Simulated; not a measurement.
**Cs3AlF6, a database entry at a rescaled volume**

```
Cs Al F
1.0
     0.00000    4.69276    4.69276
     4.69276    0.00000    4.69276
     4.69276    4.69276    0.00000
Cs Al F
3 1 6
Direct
  0.75000 0.75000 0.75000
  0.25000 0.25000 0.25000
  0.00000 0.00000 0.00000
  0.50000 0.50000 0.50000
  0.30670 0.69330 0.69330
  0.69330 0.30670 0.69330
  0.69330 0.30670 0.30670
  0.30670 0.69330 0.30670
  0.69330 0.69330 0.30670
  0.30670 0.30670 0.69330
```

Single point with PBE, no spin polarisation. Cutoff 420 eV, PAW datasets, 5×5×5 Γ-centred k mesh, fermi-dirac filling (width 0.1 eV).

Task: Is the cell too large or too small?

Result: The pressure is 1.5 GPa (compression positive), so with the atoms held at these fractions the cell would first expand.

Task: What is the formation energy?

Result: -3.12 eV an atom against the elements' usual phases (free molecules for gases, crystals otherwise, with no correction for O₂ or N₂), so it is bound against them; other compounds may still compete. Relaxing would lower it.

Task: How is the charge shared?

Result: Bader charges in e: Cs +0.91, Al +2.60, F -0.89. In the mean Al gives up most and F takes most.

Task: Metal or insulator? Give the gap.

Result: The gap is 6.24 eV, direct at the points sampled.

Task: What is the character of the valence top and the conduction bottom?

Result: Within 0.7 eV of the edges, the states project mainly on F p (97 %) below the gap and on Cs s (82 %) above it.

Origin: a database entry at a rescaled volume.

Cost: the run behind this (10 atoms in its input) took 82 s of wall time on one thread (processor not recorded). The program was a development build.
